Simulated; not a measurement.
BAs:
```xyz
6
Lattice="3.4290 0.0000 0.0000 -1.7145 2.9696 0.0000 0.0000 0.0000 7.4026" Properties=species:S:1:pos:R:3 pbc="T T T"
B      1.7145     0.0000     3.7013
B     -0.8572     1.4848     1.2338
B      0.8572     1.4848     6.1688
As     1.7145     0.0000     0.0000
As    -0.8572     1.4848     4.9351
As     0.8572     1.4848     2.4675
```

x, y and z are the axes in which the lattice vectors are written.

Q: Give the high-frequency dielectric tensor and the Born effective charge tensors of the independent atoms from DFPT, plane-wave PAW PBEsol.

A: 
ε∞:
```
15.1  0.00  0.00
0.00  15.1  0.00
0.00  0.00  17.3
```
Z* of atom 1 (B), rows: field, columns: displacement, in e:
```
-0.70   0.00   0.00
 0.00   0.26   0.00
 0.00   0.00  -0.32
```
Z* of atom 4 (As), rows: field, columns: displacement, in e:
```
0.13  0.00  0.00
0.00  0.31  0.00
0.00  0.00  0.32
```

Space group P6_222. The start of the workflow was typed in or built on a structure type; neither database checked (COD, Materials Project) lists it. It is not the phase usual at ambient conditions (space group No. 216). The cell was relaxed with PBEsol under the symmetry of its start; its stability against distortions is not shown here. Its formation energy is positive at this level, so the cell may be metastable or incomplete. Spin–orbit coupling is left out wherever it is not named.

Potentials: the earlier of the program's two PAW sets. The files were generated under PBE; for other functionals the program regenerates the frozen cores, and for LDA and PBEsol the local potential too.
